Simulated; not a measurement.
Problem. CuI₂ (CdI2 type, P-3m1) is relaxed with DFT-PBE+D3(BJ) with PAW potentials. What lattice parameters of the conventional cell result?

Solution. a = 3.924 Å, c = 6.286 Å.

Problem. Give the free coordinates with the occupied sites.

Solution. In one choice of origin and axes:

```tsv
atom	site	symmetry	x	y	z
Cu	1a	-3m.	0.0000	0.0000	0.0000
I	2d	3m.	0.3333	0.6667	0.2496
```

Problem. Is it a metal or does it have a gap at this level?

Solution. No gap at this level.

The start of the workflow was typed in or built on a structure type; neither database checked (COD, Materials Project) lists it. Its standing as an ambient phase is unchecked. Symmetry was held in the PBE+D3(BJ) relaxation; whether a distortion lowers the energy is not shown. Spin order of the final state: ferromagnetic, the only order run, not a proven ground state. The cell computed holds one magnetic atom, so no antiferromagnetic order was within reach. No Hubbard U is applied. The compound may be a true metal, but semilocal functionals without U, or a wrong spin order, can also close a gap. Spin–orbit coupling is left out wherever it is not named.

Potentials: the earlier of the program's two PAW sets.
